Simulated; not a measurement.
Problem. ZrSiS in space group P4/nmm (No. 129; Zr on 2c, Si on 2a, S on 2c) is relaxed with DFT-PBE with PAW potentials. What lattice parameters of the conventional cell result?

Solution. a = 3.553 Å, c = 8.140 Å.

Problem. Give the free coordinates with the occupied sites.

Solution. In one choice of origin and axes:

| atom | site | symmetry | x | y | z |
|---|---|---|---|---|---|
| Zr | 2c | 4mm | 0.5000 | 0.0000 | 0.2692 |
| Si | 2a | -4m2 | 0.0000 | 0.0000 | 0.0000 |
| S | 2c | 4mm | 0.0000 | 0.5000 | 0.3781 |

Problem. Is it a metal or does it have a gap at this level?

Solution. No gap at this level.

The workflow started from a Materials Project entry (that database holds measured and hypothetical structures alike); the Crystallography Open Database files this formula in space group No. 129, but the cells were not matched. Whether it is the stable phase at ambient conditions was not checked. The PBE relaxation kept the symmetry of its start; whether a distortion lowers the energy is not shown. No spin polarisation was allowed. Spin–orbit coupling is left out wherever it is not named.

Potentials: the earlier of the program's two PAW sets.
